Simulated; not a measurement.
ScF3:
```
CELL_PARAMETERS angstrom
      4.02039     0.00000     0.00000
      0.00000     4.02039     0.00000
      0.00000     0.00000     4.02039
ATOMIC_POSITIONS crystal
  Sc 0.00000 0.00000 0.00000
  F  0.50000 0.00000 0.00000
  F  0.00000 0.50000 0.00000
  F  0.00000 0.00000 0.50000
```

Relaxed with PBEsol. Special points in fractions of this cell's reciprocal vectors: Γ (0.000, 0.000, 0.000); X (0.000, 0.500, 0.000); M (0.500, 0.500, 0.000); R (0.500, 0.500, 0.500).

Task: List the band energies nearest the valence-band maximum at these points for the unnamed program at the PBEsol level (PAW).

Result: In eV from the valence-band maximum; about four levels below and three above (degenerate sets whole), none deeper than 8.9 eV; points with the same levels are listed once.

```
k                                below           above
-  -----------------------------------  --------------
Γ  -0.57 -0.57 -0.57 -0.53 -0.53 -0.53  6.26 6.26 6.26
X        -1.14 -1.14 -0.69 -0.54 -0.54  6.30 7.15 7.15
M         -1.12 -1.12 -0.93 -0.93 0.00  7.19 7.19 7.82
R     -2.23 -2.23 -2.23 0.00 0.00 0.00  7.86 7.86 7.86
```

Space group Pm-3m (ReO3 type). The workflow started from an entry of the Crystallography Open Database (COD, 300 K), which files this formula under 4 space groups. Whether it is the stable phase at ambient conditions was not checked. The cell was relaxed with PBEsol under the symmetry of its start; whether a distortion lowers the energy is not shown. The run is not spin-polarised.

Potentials: the later of the program's two PAW sets.
